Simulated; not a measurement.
Al₂Cu:
Space group I4/mcm (No. 140); a = b = 5.995 Å, c = 4.825 Å, α = β = γ = 90.00°

```csv
atom,site,symmetry,x,y,z
Cu,4a,422,0.0000,0.0000,0.2500
Al,8h,m.2m,0.3407,0.1593,0.0000
```
(The calculation used a cell of 6 atoms; values per cell refer to that cell.)

Relaxed at zero pressure with the unnamed program at the PBEsol level (PAW).

**Question.** The volume is lowered by 3 % and shape and atoms relax at that volume. What pressure results, and how do the axes share the change?

**Answer.** 3.5 GPa; a -1.0 %, b -1.0 %, c -1.1 %; the energy rises by 5 meV/atom.

**Question.** Give the new structure.

**Answer.** 
Space group I4/mcm (No. 140); a = b = 5.9365 Å, c = 4.7739 Å, α = β = γ = 90.00°

| atom | site | symmetry | x | y | z |
|---|---|---|---|---|---|
| Cu | 4a | 422 | 0.0000 | 0.0000 | 0.2500 |
| Al | 8h | m.2m | 0.3411 | 0.1589 | 0.0000 |

The phase is kept; no other phase was compared at this pressure.

The PBEsol relaxation kept the symmetry of its start; of distortions, only those at the zone centre were tested. No spin polarisation was allowed. Axis ratios of metals converge slowly with the k-mesh, so a and c are less sure than the volume.

Potentials: the earlier of the program's two PAW sets. The files were generated under PBE; for other functionals the program regenerates the frozen cores, and for LDA and PBEsol the local potential too.
